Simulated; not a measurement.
Calculated ⁷¹Ga NMR of the central transition for Ga3Os

Cell: a computed structure from the Materials Project (it need not be an observed phase).

Space group P4_2/mnm (No. 136); a = 6.4860, c = 6.7948 Å.

| site | Wyckoff | site symmetry | x | y | z |
| --- | --- | --- | --- | --- | --- |
| Ga1 | 8j | ..m | 0.6544 | 0.3456 | 0.7339 |
| Ga5 | 4c | 2/m.. | 0.0000 | 0.5000 | 0.0000 |
| Os | 4g | m.2m | 0.8388 | 0.1612 | 0.0000 |

One atom of each set is listed.

Computed with an electronic-structure code: DFT, PBE, plane waves and PAW, scalar-relativistic, 420 eV cutoff, Γ-centred 5×5×5 k-points, Fermi–Dirac smearing 0.05 eV.

⁷¹Ga has I = 3/2 and Q = 107.0 mb (Pyykkö 2018); at 28.2 T its Larmor frequency is ν₀ = 367.2 MHz. Only the quadrupole interaction is simulated: positions count from each site's isotropic chemical shift, and shift anisotropy, dipolar and J coupling are left out.

(1) What does the ⁷¹Ga spectrum (static powder) show for each site?

Results:

(1) 

| site | first shell | C_Q (MHz) | η | P_Q (MHz) | δ_QIS (ppm) | breadth (kHz) |
| --- | --- | --- | --- | --- | --- | --- |
| Ga1 | 3 Os at 2.48–2.59 Å, 6 Ga at 2.83–3.18 Å; also 5 Ga at 3.48–3.62 Å | 45.8 | 0.92 | 51.9 | -499 | 1373 |
| Ga5 | 2 Os at 2.43 Å, angle 180°; also 8 Ga at 2.92–3.05 Å | -63.3 | 0.09 | 63.4 | -746 | 1538 |

δ_QIS = −(ν_Q²/30ν₀²)[I(I+1) − 3/4](1 + η²/3) × 10⁶ ppm with ν_Q = 3|C_Q|/[2I(2I−1)]; it falls as 1/B₀² in ppm, and the breadth as 1/B₀ in kHz.

At Ga5 V_zz points along the line of its two bonds (within 6°).

Without spin–orbit coupling the gradients at and beside Os can be off by some per cent, at some sites by more.

Timing: the run behind this (16 atoms in its input) needed 74 s on one thread of Arm Neoverse V1. Command: `dft run input.yaml --threads 1 --pin off --max-ram 2560MiB --backend cpu --events-out ev --progress --plain --runs-dir out`. The host was shared, and the program was a development build.
